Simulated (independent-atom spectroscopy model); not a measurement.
# X-ray reflectivity of La / InP / GaAs / Si

Simulated: specular X-ray reflectivity by Parratt recursion with Névot-Croce roughness and Henke factors; no beam divergence or background; θ is the grazing angle of incidence, not 2θ. Photon energy 6930.3 eV; layers from the top.

```
layer  density (g/cm³)  thickness (nm)  roughness of its top (nm)
   La             5.35            39.8                       0.98
  InP             4.11              17                       0.44
 GaAs             4.91            40.6                       0.36
   Si             2.33       substrate                       0.16
```

```
θ (°)  log₁₀ R
 0.06    -0.04
 0.07    -0.04
 0.08    -0.05
 0.09    -0.06
  0.1    -0.06
 0.11    -0.07
 0.12    -0.08
 0.13    -0.08
 0.14    -0.09
 0.15    -0.10
 0.16    -0.11
 0.17    -0.12
 0.18    -0.12
 0.19    -0.13
  0.2    -0.15
 0.21    -0.16
 0.22    -0.17
 0.23    -0.18
 0.24    -0.20
 0.25    -0.21
 0.26    -0.23
 0.27    -0.25
 0.28    -0.27
 0.29    -0.30
  0.3    -0.33
 0.31    -0.37
 0.32    -0.42
 0.33    -0.48
 0.34    -0.55
 0.35    -0.64
 0.36    -0.73
 0.37    -0.82
 0.38    -0.90
 0.39    -0.99
  0.4    -1.07
 0.41    -1.13
 0.42    -1.22
 0.43    -1.32
 0.44    -1.37
 0.45    -1.44
```

The reflectivity stays below one half from 0.29° on. Away from its ends the grid shows no minima deeper than 0.02 in log₁₀ R, and log₁₀ R is -1.4 at 0.45°.
